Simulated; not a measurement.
# Computed properties of KNbO3

KNbO$_{3}$:
```
CELL_PARAMETERS angstrom
      3.96948     0.00000     0.00000
      0.00000     3.96948     0.00000
      0.00000     0.00000     4.06650
ATOMIC_POSITIONS crystal
  Nb 0.50000 0.50000 0.44848
  K  0.00000 0.00000 0.93363
  O  0.50000 0.50000 0.90582
  O  0.50000 0.00000 0.40903
  O  0.00000 0.50000 0.40903
```

Space group P4mm (No. 99); conventional cell a = b = 3.9695 Å, c = 4.0665 Å, α = β = γ = 90.00°.

Method: DFT-PBEsol with PAW potentials. Geometry: relaxed at this level of theory. Other levels are named where they apply.

Cell and energy:

- Volume per atom: 12.81 Å³
- Density: 4.66 g/cm³
- Formation energy from the elements (no fitted shifts): -2.56 eV/atom

Electronic structure:

- Band gap = 1.57 eV (indirect)
- Valence-band maximum = at A
- Conduction-band minimum = at Γ
- Smallest direct gap on the standard path = 2.43 eV
- Electron effective mass = 0.27, 0.27, 8.8 mₑ (principal values)
- Electron effective mass with spin–orbit coupling = 0.27, 0.27, 8.0 mₑ (principal values)
- Hole effective mass = 1.00, 1.00, 28 mₑ (principal values)
- Hole effective mass with spin–orbit coupling = 1.00, 1.00, 26 mₑ (principal values)
- HSE06 gap on the PBEsol cell = 2.91 eV
- Gap with spin–orbit coupling = 1.56 eV

Dielectric response:

Electronic dielectric constant ε∞ (DFPT): 6.12 (xx = yy), 5.05 (zz)
Born charges (a third of the trace): Nb +8.45, K +1.16, O -3.39 to -2.83 e
Largest static χ(2) component: 50 pm/V

This is a known high-temperature phase of the composition, computed here at zero pressure and temperature. The cell was relaxed with PBEsol under the symmetry of its start; whether a distortion lowers the energy is not shown. The run is not spin-polarised. The references are the lowest solids computed at this level, not always the standard phases (solids in place of the gases). Scalar-relativistic: spin–orbit coupling is off unless named, which matters more the heavier the elements.

Potentials: the later of the program's two PAW sets.
